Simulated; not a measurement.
YbSb (rock salt, space group No. 225) under volume change, PBE (plane waves, PAW), scaled uniformly.

| V (Å³/atom) | E − E(relaxed) (meV/atom) | P (GPa) |
|---|---|---|
| 27.582 | 39.2 | 4.99 |
| 28.491 | 16.5 | 3.06 |
| 29.401 | 3.9 | 1.41 |
| 30.310 | 0.0 | 0.00 |
| 31.219 | 3.5 | -1.21 |
| 32.129 | [?] | [?] |
| 33.038 | [?] | [?] |

Task: What belongs in the gaps?

Result: 
- 33.038, E − E(relaxed) (meV/atom): 28.6
- 33.038, P (GPa): -3.12
- 32.129, E − E(relaxed) (meV/atom): 13.4
- 32.129, P (GPa): -2.24

Task: What does a third-order Birch–Murnaghan fit give for V₀, B₀ and B′?

Result: V₀ = 30.31 Å³/atom, B₀ = 43.4 GPa, B′ = 4.2.

Space group Fm-3m (rock salt). The workflow started from an entry of the Crystallography Open Database (COD). Whether it is the stable phase at ambient conditions was not checked. The cell was relaxed with PBE under the symmetry of its start; whether a distortion lowers the energy is not shown. The workflow began spin-polarised and lost its moments, so the curve is for a non-magnetic state with a nearly full 4f shell (about 13.7 electrons). Real YbSb holds mainly Yb³⁺ (4f¹³) with local moments, and its measured cell is smaller (28.09 Å³/atom): V₀ and B₀ here belong to the computed state, not to the real compound. The 4f shell is in the valence. No Hubbard U is applied. Scalar-relativistic: spin–orbit coupling is off unless named, which matters more the heavier the elements.

Potentials: the later of the program's two PAW sets.
